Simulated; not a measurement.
What DFT gives for ThSi₂Pd₂

```
CELL_PARAMETERS angstrom
-2.08162 2.08162 4.93184
2.08162 -2.08162 4.93184
2.08162 2.08162 -4.93184
ATOMIC_POSITIONS crystal
Pd 0.75000 0.25000 0.50000
Pd 0.25000 0.75000 0.50000
Si 0.37500 0.37500 0.00000
Si 0.62500 0.62500 0.00000
Th 0.00000 0.00000 0.00000
```

The numbers come from plane-wave PAW DFT: r2SCAN, no spin polarisation, 500 eV, 11×11×11 Γ-centred k points, fermi-dirac occupations (width 0.1 eV). Nothing was relaxed.

(1) What is the formation energy?

(2) How is the charge shared?

(3) Where is the largest force?

(4) Is there a gap?

(5) What does the stress say?

Origin: a database entry at a rescaled volume.

Answers

(1) -0.93 eV an atom against the elements' usual phases (free molecules for gases, crystals otherwise, with no correction for O₂ or N₂), so it is bound against them; other compounds may still compete. Relaxing would lower it.

(2) Bader charges in e: Th +1.86, Si -0.01, Pd -0.92. In the mean Th gives up most and Pd takes most.

(3) The largest is on Si3 (and as large on other atoms): 1.24 eV/Å, components (0.00, 0.00, 1.24). It makes 121° with the line to a nearest neighbour, Pd1 at 2.42 Å.

(4) It is a metal, with about 2.2 states/eV a cell as the mean within 0.25 eV of the Fermi level, mostly Si p (27 %), Th d (26 %) and Pd d (24 %).

(5) The pressure is 8.7 GPa (compression positive), so with the atoms held at these fractions the cell would first expand; the forces are large, so a full relaxation may end otherwise. The principal stresses 6.9, 9.5, 9.5 GPa differ, so its shape would change too.

The run behind this (5 atoms in its input) needed 95 s of wall time on one thread (processor not recorded). The program was a development build.
